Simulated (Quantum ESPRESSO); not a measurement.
## CaHClO (changed cell): field gradients at the nuclei

```
CaClHO
1.0
    3.86984     0.00000     0.00000
   -1.93492     3.35138     0.00000
    0.00000     0.00000     9.80983
Ca H Cl O
2 2 2 2
Direct
  0.33333   0.66667   0.00007
  0.66667   0.33333   0.50007
  0.00000   0.00000   0.16286
  0.00000   0.00000   0.66286
  0.33333   0.66667   0.31667
  0.66667   0.33333   0.81667
  0.00000   0.00000   0.06812
  0.00000   0.00000   0.56812
```
The cell was made here from a computed Materials Project entry: H3 and its equivalents moved by 0.04 Å along (0.00, 0.00, -1.00), space group kept. The parent is CaHClO in P6₃mc; whether this form has been observed was not checked. Stability against distortions was not tested.

Computed: field gradients by PBE PAW (JTH datasets; density from pw.x of a modified build of Quantum ESPRESSO, gradients reconstructed from it by a script), 30 Ha, k-mesh 7×7×3 through Γ.

```json
[
 {"site": "Ca (atoms 1, 2)", "site symmetry": "3m", "Vzz (a.u.)": "0.397", "η_Q": "0.00", "∣C_Q∣ (MHz)": "3.81 (⁴³Ca)"},
 {"site": "H (atoms 3, 4)", "site symmetry": "3m", "Vzz (a.u.)": "0.582", "η_Q": "0.00", "∣C_Q∣ (MHz)": "0.39 (²H)"},
 {"site": "Cl (atoms 5, 6)", "site symmetry": "3m", "Vzz (a.u.)": "0.199", "η_Q": "0.00", "∣C_Q∣ (MHz)": "3.82 (³⁵Cl)"},
 {"site": "O (atoms 7, 8)", "site symmetry": "3m", "Vzz (a.u.)": "1.084", "η_Q": "0.00", "∣C_Q∣ (MHz)": "6.52 (¹⁷O)"}
]
```

Quadrupole moments taken as inputs (sizes, barn, from the tables of PySCF and pymatgen): ⁴³Ca 0.0408, ²H 0.00286, ³⁵Cl 0.0817, ¹⁷O 0.0256.

Convention: |Vzz| is the largest principal value, η_Q = (Vxx − Vyy)/Vzz, |C_Q| = |eQVzz/h|. Cores are frozen. Against all-electron runs on small test molecules, this scheme's |Vzz| missed by −3 to +1 % on H, −3 to −9 % on Cl, −2 to +6 % on O. Ca had no test against all-electron runs.
